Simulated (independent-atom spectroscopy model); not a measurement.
Electron mean free paths of Ba₂NiTeO₆

Material: Ba₂NiTeO₆, density 6.394 g/cm³ (from a DFT-relaxed cell). Calculated: TPP-2M for λ, Dirac partial waves of free atoms for elastic scattering, and the effective attenuation length L = λ(1 − 0.738 ω), ω being the single-scattering albedo. The TPP-2M gap parameter is set to 0, which shortens the paths if the solid is an insulator. Both formulas are extrapolated above 2 keV.

TPP-2M valence count per formula unit: 56; free-electron plasmon energy 23.1 eV.

```csv
energy (eV),inelastic λ (nm),elastic (nm),transport (nm),albedo,attenuation length (nm)
100,0.486,0.298,0.772,0.386,0.348
101,0.487,0.300,0.778,0.385,0.349
200,0.635,0.402,1.23,0.340,0.475
254,0.723,0.448,1.48,0.328,0.548
300,0.797,0.483,1.67,0.324,0.607
1200,2.11,1.02,7.18,0.227,1.75
1400,2.37,1.12,8.70,0.214,2.00
5000,6.61,2.46,50.5,0.116,6.05
```
